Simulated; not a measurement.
Input file for the program:

Input:
```yaml
crystal:
  lattice:
    - [3.0758758873, 0.0, 0.0]
    - [0.0, 3.0758758873, 0.0]
    - [0.0, 0.0, 3.0758758873]
  atoms:
    - { symbol: Pd, position: [0.0, 0.0, 0.0] }
    - { symbol: Al, position: [0.5, 0.5, 0.5] }
kpoints:
  mp_grid: { grid: [10, 10, 10] }
  band_path:
    path:
      - [[0.0, 0.0, 0.0], [0.0, 0.5, 0.0], [0.5, 0.5, 0.0], [0.0, 0.0, 0.0], [0.5, 0.5, 0.5], [0.0, 0.5, 0.0]]  # Γ-X-M-Γ-R-X
      - [[0.5, 0.5, 0.5], [0.5, 0.5, 0.0]]  # R-M
    npoints: 12
basis: { xc_grid: 2 }
hamiltonian:
  xc: pbe
  pseudopotentials: { kind: paw }
magnetization: { noncollinear: true, spin_orbit: true }
scf:
  n_extra_bands: 13
  convergence: { dr2_threshold: 0.0000000001 }
  occupations: { method: gaussian, width: 0.05 }
output: { eigenvalues: true }
```

Output (shortened):

```
Pseudopotentials: kind: paw_fr
Pseudopotential: Pd, paw_fr, valence charge 18
Pseudopotential: Al, paw_fr, valence charge 3
Functional definition: PBE
non-collinear run that drives no moment, with spin-orbit …
Crystal: 2 atoms, lattice volume = 29.101 Å³
Basis set: ecut = 420 eV, 587 PW (Γ), exchange–correlation on 48×48×48 points (8 copies of the dense FFT grid, shifted against one another)
Bands: 34, of which v1, the nominal top of the filled ones, is band 21 counted from 1 (20 counted from 0)
Symmetry: 48 space group operations + 48 with time reversal
k-points: 56 of 1000
Projection manifold: j_resolved (fully-relativistic pseudo-atomic orbitals)
Initial density: superposition of atomic densities (chi_scale 0.1, normalization cell, long waves kept (reshape's long-wave potential 0.00 eV rms))
Initial wavefunctions: pseudopotential atomic-orbital guess
Eigensolver: davidson
Functional: x = pbe(κ = 0.804, μ = 0.2195149727645171), c = pbe(β = 0.06672455060314922)
SCF iter   1: F=—  HF=-7517.019554 eV  |F-HF|=—  |Δ(HF+E_count)|=         —  Δρ=1.95e-1  dr2=1.48e1  dr2_m=0.00e0 (ungated)  ethr=3.10e-3  |M|=0.00e0 ∫|m|=0.00e0 μB  |m|>n=0.0e0 m-floor=0.0e0 τ_xc=0.0e0  β_m=0.30  ⟨swp⟩=6.6  Hψ=5954  notcnv=0  defer=38
all-band conjugate gradients solve this SCF's bands
preconditioner: auto → none
SCF iter   2: F=—  HF=-7514.508521 eV  |F-HF|=—  |Δ(HF+E_count)|=    2.51e0  Δρ=7.51e-2  dr2=1.44e0  dr2_m=0.00e0 (ungated)  ethr=3.10e-3  |M|=0.00e0 ∫|m|=0.00e0 μB  |m|>n=0.0e0 m-floor=0.0e0 τ_xc=0.0e0  β_m=0.27  ⟨swp⟩=3.0  Hψ=2094  notcnv=0  defer=396
SCF iter   3: F=—  HF=-7514.175792 eV  |F-HF|=—  |Δ(HF+E_count)|=   3.33e-1  Δρ=2.80e-2  dr2=1.06e-1  dr2_m=0.00e0 (ungated)  ethr=3.10e-3  |M|=0.00e0 ∫|m|=0.00e0 μB  |m|>n=0.0e0 m-floor=0.0e0 τ_xc=0.0e0  β_m=0.58  ⟨swp⟩=2.5  Hψ=1707  notcnv=0  defer=402
SCF iter   4: F=—  HF=-7514.146225 eV  |F-HF|=—  |Δ(HF+E_count)|=   2.96e-2  Δρ=8.22e-3  dr2=3.24e-2  dr2_m=0.00e0 (ungated)  ethr=5.06e-4  |M|=0.00e0 ∫|m|=0.00e0 μB  |m|>n=0.0e0 m-floor=0.0e0 τ_xc=0.0e0  β_m=0.52  ⟨swp⟩=2.9  Hψ=1725  notcnv=0  defer=404
SCF iter   5: F=—  HF=-7514.139176 eV  |F-HF|=—  |Δ(HF+E_count)|=   7.05e-3  Δρ=2.45e-3  dr2=3.16e-3  dr2_m=0.00e0 (ungated)  ethr=1.54e-4  |M|=0.00e0 ∫|m|=0.00e0 μB  |m|>n=0.0e0 m-floor=0.0e0 τ_xc=0.0e0  β_m=0.76  ⟨swp⟩=2.3  Hψ=1071  notcnv=0  defer=404
SCF iter   6: F=—  HF=-7514.138380 eV  |F-HF|=—  |Δ(HF+E_count)|=   7.97e-4  Δρ=1.69e-4  dr2=1.21e-5  dr2_m=0.00e0 (ungated)  ethr=1.51e-5  |M|=0.00e0 ∫|m|=0.00e0 μB  |m|>n=0.0e0 m-floor=0.0e0 τ_xc=0.0e0  β_m=0.88  ⟨swp⟩=2.0  Hψ=1066  notcnv=0  defer=404
SCF iter   7: F=—  HF=-7514.138379 eV  |F-HF|=—  |Δ(HF+E_count)|=   3.60e-7  Δρ=4.77e-5  dr2=1.06e-6  dr2_m=0.00e0 (ungated)  ethr=5.77e-8  |M|=0.00e0 ∫|m|=0.00e0 μB  |m|>n=0.0e0 m-floor=0.0e0 τ_xc=0.0e0  β_m=0.94  ⟨swp⟩=1.9  Hψ=990  notcnv=0  defer=404
SCF iter   8: F=—  HF=-7514.138378 eV  |F-HF|=—  |Δ(HF+E_count)|=   8.66e-7  Δρ=1.14e-6  dr2=4.94e-10  dr2_m=0.00e0 (ungated)  ethr=5.06e-9  |M|=0.00e0 ∫|m|=0.00e0 μB  |m|>n=0.0e0 m-floor=0.0e0 τ_xc=0.0e0  β_m=0.94  ⟨swp⟩=2.2  Hψ=1056  notcnv=0  defer=404
SCF iter   9: F=-7514.138378 eV  HF=-7514.138378 eV  |F-HF|=2.73e-12  |Δ(HF+E_count)|=  2.63e-10  Δρ=1.75e-7  dr2=5.42e-12  dr2_m=0.00e0 (ungated)  ethr=1.00e-12  |M|=0.00e0 ∫|m|=0.00e0 μB  |m|>n=0.0e0 m-floor=0.0e0 τ_xc=0.0e0  ⟨swp⟩=9.8  Hψ=3950  notcnv=0
SCF 1 converged in 9 iterations: F = -7514.138378 eV  dr2 = 5.42e-12
NSCF: frozen V_eff on 74 k-points
SCF converged after 9 iterations
Magnetization: |M| = 0.0000 μB,  M = (+0.0000, +0.0000, +0.0000) μB
Absolute magnetization: 0.0000 μB (∫|m|)
  site 0: m = (+0.0000, +0.0000, +0.0000) μB, |m| = 0.0000 μB  (R = 1.10 Å)
  site 1: m = (+0.0000, +0.0000, +0.0000) μB, |m| = 0.0000 μB  (R = 1.10 Å)
Free energy (F): -7514.138378 eV
Harris-Foulkes:  -7514.138378 eV  (|F-HF|=2.73e-12)
Internal energy: -7514.137307 eV  (E = F + TS)
E sigma→0 (E₀):  -7514.137843 eV
Entropy (-TS):   -0.001072 eV (-0.536 meV/atom)
Fermi energy:    15.369918 eV
--- Per-component energies (eV) ---
  E_band       = -208.649622
  E_kinetic    = 539.163430
  E_local      = -2472.413112  (includes V_loc(G=0)·N_el)
  E_nonlocal   = 224.506978
  E_hartree    = 1037.871121
  E_xc         = -210.057282
  E_vxc        = -242.857582  (∫ρ·V_xc dr)
  E_paw        = -4218.902187  (= ΣΔE_a)
  E_vpaw       = -332.791661  (= ΣTr[D̂ρ^β])
  E_aug_tail   = 0.000203  (compensation charges beyond the density's cutoff)
  E_ewald      = -2414.306457
  E_smearing   = -0.001072  (= −TS)
  E_closure    = 0.000000  (closes the sum)
  Σ components = -7514.138378   (vs F -7514.138378, Δ=0.00e0)
  [band-id]    e_kinetic+e_local+e_nonlocal+2·e_hartree+e_vxc+e_vpaw+e_augmentation_tail = -208.649503   (vs E_band -208.649622, Δ=1.18e-4)
--- Band table (eV; the first three rows and the last of 56) ---
  k-point 0: bands = ["-69.8391", "-69.8391", "-38.6543", "-38.6543", "-34.1786", "-34.1786", "-34.1786", "-34.1786", "4.9045", "4.9045", "10.2552", "10.2552", "10.2552", "10.2552", "12.4590", "12.4590", "12.4590", "12.4590", "12.7427", "12.7427", "19.5669", "19.5669", "19.8417", "19.8417", "19.8417", "19.8417", "23.7719", "23.7719", "23.7719", "23.7719", "26.8572", "26.8572", "34.1371", "34.1371"]
  k-point 1: bands = ["-69.8387", "-69.8387", "-38.6557", "-38.6557", "-34.1832", "-34.1832", "-34.1780", "-34.1780", "5.0761", "5.0761", "10.2974", "10.2974", "10.3051", "10.3051", "12.3393", "12.3393", "12.4126", "12.4126", "12.6793", "12.6793", "18.6497", "18.6497", "19.9424", "19.9424", "20.1198", "20.1198", "23.5983", "23.5983", "24.5433", "24.5433", "27.5363", "27.5363", "32.3713", "32.3713"]
  k-point 2: bands = ["-69.8377", "-69.8377", "-38.6594", "-38.6594", "-34.1952", "-34.1952", "-34.1765", "-34.1765", "5.5805", "5.5805", "10.3874", "10.3874", "10.4108", "10.4108", "12.0503", "12.0503", "12.1907", "12.1907", "12.6413", "12.6413", "16.8318", "16.8318", "20.6939", "20.6939", "20.8820", "20.8820", "23.1483", "23.1483", "25.3554", "25.3554", "29.6202", "29.6202", "30.3076", "30.3076"]
  k-point 55: bands = ["-69.8276", "-69.8276", "-38.6963", "-38.6963", "-34.2381", "-34.2381", "-34.2381", "-34.2381", "9.4410", "9.4410", "9.4410", "9.4410", "9.6069", "9.6069", "13.4888", "13.4888", "13.4888", "13.4888", "16.4419", "16.4419", "17.3815", "17.3815", "17.8500", "17.8500", "17.8500", "17.8500", "20.2483", "20.2483", "20.2483", "20.2483", "20.4068", "20.4068", "23.2877", "23.2877"]
  band table: 34 of 34 bands, residual norms ≤ 1.0e-3 eV
```

Cost: around 13 core-seconds (rough) on shared cores.

Space group Pm-3m (CsCl type). The start of the workflow was typed in or built on a structure type; the Crystallography Open Database copy checked does not list it. Its standing as an ambient phase is unchecked. The PBE relaxation kept the symmetry of its start; its stability against distortions is not shown here. The run is not spin-polarised.

Potentials: the later of the program's two PAW sets.

The program is a plane-wave DFT code.
